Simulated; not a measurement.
**LaTe, relaxed from a PbO-type start to space group Pm-3m (read at 0.02 Å)**

Level of theory: DFT, PBE, scalar-relativistic, no spin polarisation; plane waves to 420 eV with PAW datasets, Γ-centred 6×6×8 mesh, 0.05 eV Gaussian smearing. The datasets are the program's generated set soft_2.

```xyz
4
Lattice="5.5792 0.0000 0.0000 0.0000 5.5792 0.0000 0.0000 0.0000 3.9257" Properties=species:S:1:pos:R:3 pbc="T T T"
La    2.7896    0.0000    1.9629
La    0.0000    2.7896    1.9629
Te    0.0000    0.0000    0.0000
Te    2.7896    2.7896    0.0000
```

This is a trial structure; measured cells of the compound in the Crystallography Open Database are in space group Fm-3m (rock salt).

Cell and atoms are those of this level's equilibrium.

The cell has space group P4/mmm (read at 0.01 Å). In it the stress is -0.01, -0.01, -0.03, 0.00, 0.00, 0.00 GPa and the largest force component 0.000 eV/Å. Each change below starts from this cell, without further relaxation. Stress is in GPa, positive in compression, in the order xx, yy, zz, yz, xz, xy; energies are counted from the cell above and are free energies with the smearing's entropy, which match forces and stress in a metal.

Problem. What happens when atom 1 (La) is moved by 0.05 Å along y?

Solution. The energy changes by 5.5 meV per cell, and the force on it along the shift is -0.220 eV/Å (−F/u = 4.39 eV/Å²). Stress: 0.00, 0.04, -0.01, 0.00, 0.00, 0.00.
```
atom  Fx (eV/Å)      Fy     Fz
 La1      0.000  -0.220  0.000
 La2      0.000   0.082  0.000
 Te3      0.000   0.033  0.000
 Te4      0.000   0.106  0.000
```
In a harmonic crystal the energy would rise by −½F·u = ½ × 4.39 × 0.05² eV = 5.5 meV, which matches.

Problem. What happens when atom 1 (La) is moved by 0.20 Å along z?

Solution. The energy changes by 58.2 meV per cell, and the force on it along the shift is -0.581 eV/Å (−F/u = 2.91 eV/Å²). Stress: 0.35, 0.35, 0.17, 0.00, 0.00, 0.00.
| atom | Fx (eV/Å) | Fy | Fz |
| --- | --- | --- | --- |
| La1 | 0.000 | 0.000 | -0.581 |
| La2 | 0.000 | 0.000 | 0.029 |
| Te3 | 0.000 | 0.000 | 0.276 |
| Te4 | 0.000 | 0.000 | 0.276 |
In a harmonic crystal the energy would rise by −½F·u = ½ × 2.91 × 0.20² eV = 58.1 meV, which matches.

Problem. What stress follows from an engineering strain of 3 % in xy, atoms carried along?

Solution. -0.04, -0.04, 0.10, 0.00, 0.00, -1.07 GPa; the energy changes by 12.1 meV per cell.
The change of the stress over the strain gives a clamped-atom stiffness of about 36 GPa for this component.
In a harmonic crystal the energy would rise by V(½Cε² − σ₀ε), with σ₀ the stress of the unstrained cell, = 12.3 meV, which matches.

Problem. A single strain component, atoms carried along, gave the stress 0.43, 0.95, 0.36, 0.00, 0.00, 0.00. Which component, and about how large?

Solution. An engineering strain of -1 % in yy; the energy changes by 3.5 meV per cell.

Problem. All atoms and the cell are disturbed at random:
```
CELL_PARAMETERS angstrom
5.63449 0.00347 -0.07237
0.00347 5.63908 0.01010
-0.05092 0.00711 3.89333
ATOMIC_POSITIONS crystal
La 0.49581 0.02092 0.44373
La 0.04262 0.52916 0.52963
Te 0.99268 0.94377 0.98561
Te 0.46890 0.50615 0.04103
```
Give the energy change, the stress and the forces.

Solution. 839.8 meV per cell; stress 2.09, 4.74, 4.55, 1.11, 0.11, -0.92 GPa.
```
atom  Fx (eV/Å)      Fy      Fz
 La1      0.354  -0.450   0.670
 La2     -1.508  -1.567  -0.616
 Te3     -0.125   1.946   0.348
 Te4      1.279   0.071  -0.401
```

Problem. All atoms and the cell are disturbed at random:
```xyz
4
Lattice="5.5573 -0.0135 -0.0262 -0.0135 5.5951 -0.0532 -0.0185 -0.0374 3.9183" Properties=species:S:1:pos:R:3 pbc="T T T"
La    2.7688   -0.0992    1.9455
La   -0.0570    2.8245    1.9172
Te    0.0153    0.0362    0.0223
Te    2.7982    2.7827   -0.0461
```
Give the energy change, the stress and the forces.

Solution. 36.9 meV per cell; stress 0.48, 0.11, 0.36, 0.49, 0.30, 0.15 GPa.
| atom | Fx (eV/Å) | Fy | Fz |
| --- | --- | --- | --- |
| La1 | -0.005 | 0.400 | 0.045 |
| La2 | 0.254 | -0.236 | 0.081 |
| Te3 | -0.069 | -0.102 | -0.085 |
| Te4 | -0.181 | -0.062 | -0.040 |

For elements this heavy, spin–orbit coupling would shift levels and gaps; it isn't included here.

Timing: 7 timed runs behind this (PBE single point; inputs of 4 atoms) needed 8.3 to 34 s of wall time each (median 22 s), on 2 threads of Arm Neoverse V2. Launch command: `dft run input.yaml --threads 2 --pin off --max-ram 2662MiB --backend cpu --events-out ev --progress --plain --runs-dir out`. The hosts were shared with other jobs. The program was a development build.
